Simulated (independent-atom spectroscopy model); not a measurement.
# Data sheet for Cr₂SiO₄ from an independent-atom model

Density 4.27 g/cm³ (from a cell in the Crystallography Open Database); formula mass 196 g/mol; mass fractions Cr 53.0 %, Si 14.3 %, O 32.6 %.

**X-ray optical constants.** Calculated from Henke scattering factors for independent atoms, n = 1 − δ + iβ; rough below about 100 eV and near edges. The attenuation length counts photoabsorption alone, and no critical angle is given where β exceeds 0.3 δ.

| hν (eV) | δ | β | attenuation length (μm) | critical angle (°) |
| --- | --- | --- | --- | --- |
| 90.1 | 5.127e-02 | 2.728e-02 | 0.0401 | – |
| 91.84 | 4.953e-02 | 2.610e-02 | 0.0412 | – |
| 153 | 2.066e-02 | 1.037e-02 | 0.0622 | – |
| 183.3 | 1.606e-02 | 6.714e-03 | 0.0802 | – |
| 392.4 | 3.646e-03 | 7.010e-04 | 0.359 | 4.89 |
| 395 | 3.592e-03 | 6.865e-04 | 0.364 | 4.86 |
| 929.7 | 9.370e-04 | 3.101e-04 | 0.342 | – |
| 1740 | 2.759e-04 | 3.277e-05 | 1.73 | 1.35 |
| 2293.2 | 1.620e-04 | 1.651e-05 | 2.61 | 1.03 |
| 4510.8 | 4.105e-05 | 1.302e-06 | 16.8 | 0.519 |
| 17100 | 2.931e-06 | 4.264e-08 | 135 | 0.139 |

The total electron density is 1.23 per Å³.

**Electron mean free paths.** Computed with TPP-2M (inelastic) and free-atom Dirac partial waves (elastic, transport); the effective attenuation length for overlayers is L = λ(1 − 0.738 ω) with albedo ω = λ/(λ + λ_tr). The TPP-2M gap parameter is set to 0, which shortens the paths if the solid is an insulator. Both formulas are extrapolated above 2 keV.

TPP-2M valence count per formula unit: 40; free-electron plasmon energy 26.9 eV.

| energy (eV) | inelastic λ (nm) | elastic (nm) | transport (nm) | albedo | attenuation length (nm) |
| --- | --- | --- | --- | --- | --- |
| 100 | 0.556 | 0.296 | 0.552 | 0.502 | 0.350 |
| 128 | 0.595 | 0.335 | 0.696 | 0.461 | 0.393 |
| 1200 | 2.40 | 1.24 | 10.9 | 0.181 | 2.08 |
| 1400 | 2.71 | 1.38 | 13.7 | 0.165 | 2.38 |
| 1890 | 3.43 | 1.70 | 21.6 | 0.137 | 3.08 |
| 2000 | 3.59 | 1.77 | 23.5 | 0.132 | 3.24 |
| 8000 | 11.3 | 5.16 | 225 | 0.048 | 10.9 |
| 10000 | 13.6 | 6.18 | 326 | 0.040 | 13.2 |

**X-ray fluorescence.** Simulated primary fluorescence of a thick homogeneous sample (Sherman equation, xraylib cascade cross sections); no secondary enhancement or detector response. Only a fixed set of main lines is modelled (Kα, Kβ; from Sc Lℓ, Lη, Lα, Lβ1-4,6,15, Lγ1-3; from Gd Mα and Mβ, which are rough), and Siegbahn partners within 80 eV are merged at their weighted mean. Lines under 1 keV or 0.3 % are left out.

Conditions: 30 keV photons, incidence 90°, take-off 30° from the surface.

```tsv
energy (keV)	assignment	relative intensity	depth (μm)
5.412	Cr Kα1,2	100.0	13
5.947	Cr Kβ1,3	16.7	17
```

The depth is the 1/e sampling depth of each line in this geometry.

**Photoelectron survey.** Simulated without chemical shifts from Dirac-Slater cross sections, dipole angular factors and TPP-2M paths; analyser transmission is flat. The TPP-2M gap parameter is set to 0, which shortens the paths if the solid is an insulator. At this photon energy non-dipole terms are ignored and TPP-2M is extrapolated. Listed are full shells bound by more than 14 eV, with kinetic energy above 150 eV and area above 1 % of the strongest (a doublet is listed only if both partners pass the cuts on binding and kinetic energy, and then whole if its stronger partner passes 1 %); Auger lines and the 2s levels of N, O and F are left out, and shallow levels are bands in real solids.

Conditions: photon energy 9251.7 eV, 90° between source and analyser.

| binding energy (eV) | assignment | relative intensity |
| --- | --- | --- |
| 74.1 | Cr 3s | 2.3 |
| 149.7 | Si 2s | 1.0 |
| 532.0 | O 1s | 6.2 |
| 574.1 | Cr 2p3/2 | 4.1 |
| 583.8 | Cr 2p1/2 | 2.2 |
| 696.0 | Cr 2s | 16.0 |
| 1839.0 | Si 1s | 13.6 |
| 5989.0 | Cr 1s | 100.0 |
